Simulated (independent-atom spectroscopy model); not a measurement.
## X-ray reflectivity of InSb / Si

Model calculation of the specular X-ray reflectivity by Parratt recursion with Névot-Croce roughness and Henke factors; no beam divergence or background; θ is the grazing angle of incidence, not 2θ. Photon energy 10000 eV; layers from the top.

```csv
layer,density (g/cm³),thickness (nm),roughness of its top (nm)
InSb,5.37,50.3,0.97
Si,2.33,substrate,0.93
```

```
θ (°)  log₁₀ R
 0.07    -0.02
 0.09    -0.03
 0.11    -0.03
 0.13    -0.04
 0.15    -0.05
 0.17    -0.06
 0.19    -0.08
 0.21    -0.10
 0.23    -0.15
 0.25    -0.36
 0.27    -0.68
 0.29    -1.15
 0.31    -1.14
 0.33    -1.66
 0.35    -1.43
 0.37    -1.93
 0.39    -1.89
 0.41    -1.86
 0.43    -2.48
 0.45    -2.18
 0.47    -2.22
 0.49    -2.86
 0.51    -2.51
 0.53    -2.51
 0.55    -3.16
 0.57    -2.87
 0.59    -2.76
 0.61    -3.33
 0.63    -3.28
 0.65    -3.02
 0.67    -3.43
 0.69    -3.76
 0.71    -3.31
 0.73    -3.52
 0.75    -4.20
 0.77    -3.67
 0.79    -3.66
 0.81    -4.33
 0.83    -4.12
 0.85    -3.87
 0.87    -4.29
 0.89    -4.70
 0.91    -4.17
 0.93    -4.33
 0.95    -5.11
 0.97    -4.59
 0.99    -4.47
 1.01    -5.05
 1.03    -5.15
 1.05    -4.73
```

The reflectivity stays below one half from 0.25° on. Away from its ends the grid shows 12 minima deeper than 0.02 in log₁₀ R, and log₁₀ R is -4.7 at 1.05°. Above the critical angle this step would barely resolve the fastest fringes.
